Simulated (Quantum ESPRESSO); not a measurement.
# TePb$_{2}$S: field gradients at the nuclei

```
CELL_PARAMETERS angstrom
      2.22198     1.28286     7.25989
     -2.22198     1.28286     7.25989
      0.00000    -2.56572     7.25989
ATOMIC_POSITIONS crystal
  Te 0.50000 0.50000 0.50000
  Pb 0.74172 0.74172 0.74172
  Pb 0.25828 0.25828 0.25828
  S  0.00000 0.00000 0.00000
```
The geometry is a computed Materials Project entry, not a measured one. It is TePb2S in R-3m; whether this form has been observed was not checked. Stability against distortions was not tested.

Convention: |Vzz| is the largest principal value, η_Q = (Vxx − Vyy)/Vzz, |C_Q| = |eQVzz/h|. Cores are frozen. Against all-electron runs on small test molecules, this scheme's |Vzz| missed by −3 % on S. Te, Pb had no test against all-electron runs. Spin–orbit coupling is left out, a limit on Te, Pb.

Quadrupole moments taken as inputs (sizes, barn, from the tables of PySCF and pymatgen): ³³S 0.0678.

Q: What do the calculations give at each independent site (field gradients by a PBE PAW density (pw.x of a modified build of Quantum ESPRESSO, JTH datasets) with the all-electron reconstruction of Petrilli and co-workers, 20 Ha, k-mesh 6×6×6 through Γ)?

A: 
| site | site symmetry | Vzz (a.u.) | η_Q | ∣C_Q∣ (MHz) |
|---|---|---|---|---|
| Te (atom 1) | -3m | 0.667 | 0.00 | – |
| Pb (atoms 2, 3) | 3m | -0.092 | 0.00 | – |
| S (atom 4) | -3m | -0.202 | 0.00 | 3.23 (³³S) |
